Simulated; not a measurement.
An input:

Input:
```yaml
crystal:
  lattice:
    - [0.0, 3.55881255, 3.55881255]
    - [3.55881255, 0.0, 3.55881255]
    - [3.55881255, 3.55881255, 0.0]
  atoms:
    - { symbol: Tl, position: [0.5, 0.5, 0.5] }
    - { symbol: Tl, position: [0.75, 0.75, 0.75] }
kpoints:
  mp_grid: { grid: [10, 10, 10] }
basis: { xc_grid: 2 }
hamiltonian:
  xc: pbe
  pseudopotentials: { kind: paw }
scf:
  occupations: { method: gaussian, width: 0.1 }
relax:
  f_tol: 0.01
  max_steps: 60
  cell: { stress_tol: 0.004 }
output: { eigenvalues: true }
```

**Question.** How many symmetry operations and irreducible k-points will the run report?

**Answer.** 48 operations, 47 of 1000 k-points.

**Question.** With a cutoff of 420 eV, how many plane waves at Γ?

**Answer.** 1807.

It took about 6 core-seconds (a rough figure) on shared server cores.

Space group Fd-3m (diamond). The start of the workflow was typed in or built on a structure type; neither database checked (COD, Materials Project) lists it. It is not the phase usual at ambient conditions (space group No. 194). The PBE relaxation kept the symmetry of its start; its stability against distortions is not shown here. Scalar-relativistic: spin–orbit coupling is off unless named, which matters more the heavier the elements.

Potentials: the later of the program's two PAW sets.

The program is a plane-wave DFT code.
